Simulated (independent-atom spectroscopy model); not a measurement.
# ZrIr₂: microprobe k-ratios

Material: ZrIr₂, density 15.854 g/cm³ (from a cell in the Crystallography Open Database). k-ratios are calculated against notional pure-element standards by Monte Carlo with 8000 tracks; absorption is included, secondary fluorescence is not, and H to Be give no line.

Input settings:

```yaml
task: "epma"
elements: ["Zr", "Ir"]
counts: [1, 2]
density: 15.854   # g/cm^3
beam_energy: 25.0   # keV
take_off_angle: 40   # deg
```

Beam 25 keV at normal incidence, take-off angle 40°.

```
 line  mass share (%)  k-ratio  k / mass fraction  escaping fraction  mean depth (nm)
Zr Lα            19.2    0.184               0.96               0.56              260
Ir Mα            80.8    0.810               1.00               0.57              260
```

Run: 0.93 s of CPU time on 1 thread of Intel(R) Xeon(R) Processor @ 2.60GHz (shared host), peak memory 0.87 GiB. The time includes the standards where they had not yet been cached.
